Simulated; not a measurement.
# BAs in Pm-3m

Space group Pm-3m (No. 221); a = 2.9397 Å, b = 2.9397 Å, c = 2.9397 Å, α = 90.00°, β = 90.00°, γ = 90.00°

```csv
atom,site,symmetry,x,y,z
B,1a,m-3m,0.0000,0.0000,0.0000
As,1b,m-3m,0.5000,0.5000,0.5000
```

The cell is strained by -2 % along [001]; perpendicular directions and fractional coordinates are kept.

### Question
Which space group has the crystal after this change?

### Answer
Tetragonal, point group 4/mmm (order 16, from 48), Pearson symbol tP2. Sites in one of the equivalent settings:

Space group P4/mmm (No. 123); a = b = 2.9397 Å, c = 2.8809 Å, α = β = γ = 90.00°

```csv
atom,site,symmetry,x,y,z
B,1a,4/mmm,0.0000,0.0000,0.0000
As,1d,4/mmm,0.5000,0.5000,0.5000
```

Cell and atoms are relaxed ones (PBE, not spin-polarised, no dispersion term). This is a model phase: the elements were set into a structure type, and it need not exist. By spglib and pymatgen, symprec 0.01 Å.
